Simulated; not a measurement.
**Co2N: computed property card**

Co$_{2}$N:
```
Co2N
1.0
    2.76256     0.00000     0.00000
   -1.38128     2.39245     0.00000
    0.00000     0.00000     4.06443
N Co
1 2
Direct
  0.00000   0.00000   0.00000
  0.33333   0.66667   0.24235
  0.66667   0.33333   0.75765
```

Space group P-3m1 (No. 164), anti-CdI2 type; conventional cell a = b = 2.7626 Å, c = 4.0644 Å, α = β = 90.00°, γ = 120.00°.

Method: PBEsol (plane waves, PAW). Geometry: relaxed at this level of theory. Other levels are named where they apply.

### Cell and energy

Volume per atom: 8.95 Å³
Density: 8.15 g/cm³
Formation energy from the elements (no fitted shifts): 12 kJ/mol of atoms

### Electronic structure

- Electronic character = metallic (no gap)
- Density of states at the Fermi level = 1.1 states/eV per atom (mean over ±0.08 eV)

### Magnetism

* **Magnetic order**: non-magnetic (starting moments vanished)

### Mechanics

Bulk modulus (Birch–Murnaghan fit): 208 GPa
Pressure derivative B′: 4.1

### Phonons

- Highest zone-centre frequency = 465 cm⁻¹
- Zone-centre stability = no imaginary mode at Γ

The cell is a constructed one: a structure type filled with these elements; neither database checked (COD, Materials Project) lists it. COD files the formula under space group No. 58. Its standing as an ambient phase is unchecked. Symmetry was held in the PBEsol relaxation. The workflow began spin-polarised and lost its moments. As this level gives no gap, phonon frequencies hold no LO–TO term and depend on the k-mesh and smearing (Fermi–Dirac, 0.1 eV here). The references are the lowest solids computed at this level, not always the standard phases (solids in place of the gases).

Potentials: the earlier of the program's two PAW sets. The files were generated under PBE; for other functionals the program regenerates the frozen cores, and for LDA and PBEsol the local potential too.
